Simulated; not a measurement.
Sb:
```cif
data_Sb
_chemical_formula_sum 'Sb1'
_space_group_name_H-M_alt 'P 1'
_space_group_IT_number 1
_cell_length_a 3.08619
_cell_length_b 3.08619
_cell_length_c 3.08619
_cell_angle_alpha 90.000
_cell_angle_beta 90.000
_cell_angle_gamma 90.000
loop_
_space_group_symop_operation_xyz
  'x, y, z'
loop_
_atom_site_label
_atom_site_type_symbol
_atom_site_fract_x
_atom_site_fract_y
_atom_site_fract_z
_atom_site_occupancy
Sb1 Sb 0.50000 0.50000 0.50000 1
```

A property workflow with the unnamed program at the r²SCAN level (PAW), all on one shared machine, so costs are rough. They are CPU times relative to one bare SCF run on the 13×13×13 mesh, and the steps differ in k-mesh as well as in the kind of work done.

| step | k-mesh, cutoff | relative cost |
|---|---|---|
| first relaxation (coarse mesh; two-atom starting cell, not yet cubic) | 10×8×8, 500 eV | [?] |
| final relaxation | 13×13×13, 500 eV | [?] |
| SCF, bands and DOS | 13×13×13, 500 eV | 5 |
| SCF and bands with spin–orbit coupling | 10×10×10, 500 eV | 8 |
| elastic tensor (finite strains) | 28×28×28, 500 eV | 100 |
| phonon dispersion (DFPT) | 16×16×16 (q 4×4×4), 500 eV | 600 |
| Bader charges | 13×13×13, 500 eV | [?] |
| six volumes for the equation of state | 13×13×13, 500 eV | 6 |

Problem. Estimate the withheld costs.

Solution. 
- first relaxation (coarse mesh), relative cost: 60
- final relaxation, relative cost: 9
- Bader charges, relative cost: 2

Space group Pm-3m. The workflow started from a Materials Project entry (that database holds measured and hypothetical structures alike); the Crystallography Open Database files this formula in space group No. 221, but the cells were not matched. It is not the phase usual at ambient conditions (space group No. 166). The r²SCAN relaxation started from a less symmetric two-atom cell and ended in this cubic one; its stability against other distortions is not shown here. As this level gives no gap, shear constants depend on the k-mesh and smearing (Fermi–Dirac, 0.1 eV here). Scalar-relativistic: spin–orbit coupling is off unless named, which matters more the heavier the elements.

Potentials: the later of the program's two PAW sets.
